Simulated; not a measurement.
PbS:
```
CELL_PARAMETERS angstrom
      0.00000     3.27158     3.27158
      3.27158     0.00000     3.27158
      3.27158     3.27158     0.00000
ATOMIC_POSITIONS crystal
  S  0.25000 0.25000 0.25000
  Pb 0.00000 0.00000 0.00000
```

Tensor components refer to the Cartesian frame of this cell.

Question: Give the high-frequency dielectric tensor and the Born effective charge tensors of the independent atoms from DFPT, DFT-PBEsol with PAW potentials.

Answer: 
ε∞:
```
7.42  0.00  0.00
0.00  7.42  0.00
0.00  0.00  7.42
```
Z* of atom 1 (S), rows: field, columns: displacement, in e:
```
-2.34   0.00   0.00
 0.00  -2.34   0.00
 0.00   0.00  -2.34
```
Z* of atom 2 (Pb), rows: field, columns: displacement, in e:
```
2.34  0.00  0.00
0.00  2.34  0.00
0.00  0.00  2.34
```

Space group F-43m (zinc blende). The start of the workflow was typed in or built on a structure type; neither database checked (COD, Materials Project) lists it. It is not the phase usual at ambient conditions (space group No. 225). Symmetry was held in the PBEsol relaxation. At this level the phase is mechanically unstable. Spin–orbit coupling is left out wherever it is not named.

Potentials: the earlier of the program's two PAW sets. The files were generated under PBE; for other functionals the program regenerates the frozen cores, and for LDA and PBEsol the local potential too.
